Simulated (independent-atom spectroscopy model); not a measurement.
Electron backscattering and penetration of La₂NCl₃

Material: La₂NCl₃, density 4.472 g/cm³ (from a DFT-relaxed cell). Monte Carlo simulation with 6000 electron tracks, free-atom Dirac elastic cross sections and the Joy-Luo stopping power; no straggling, secondaries or channelling.

Input settings:

```yaml
task: "sem"
elements: ["La", "N", "Cl"]
counts: [2, 1, 3]
density: 4.472   # g/cm^3
beam_energy: [3, 5, 30]   # keV
tilt: 0   # deg
```

Beam tilt 0° from the normal.

| beam (keV) | backscatter coefficient | mean exit energy / beam energy | depth holding 99 % of tracks (nm) | median deposition depth (nm) | radius holding 90 % of exits (nm) |
| --- | --- | --- | --- | --- | --- |
| 3 | 0.33 | 0.71 | 110 | 34 | 54 |
| 5 | 0.34 | 0.71 | 240 | 72 | 120 |
| 30 | 0.36 | 0.72 | 4100 | 1200 | 2300 |

Run: 1.7 s of CPU time on 1 thread of Intel(R) Xeon(R) Processor @ 2.60GHz (shared host), peak memory 0.87 GiB.
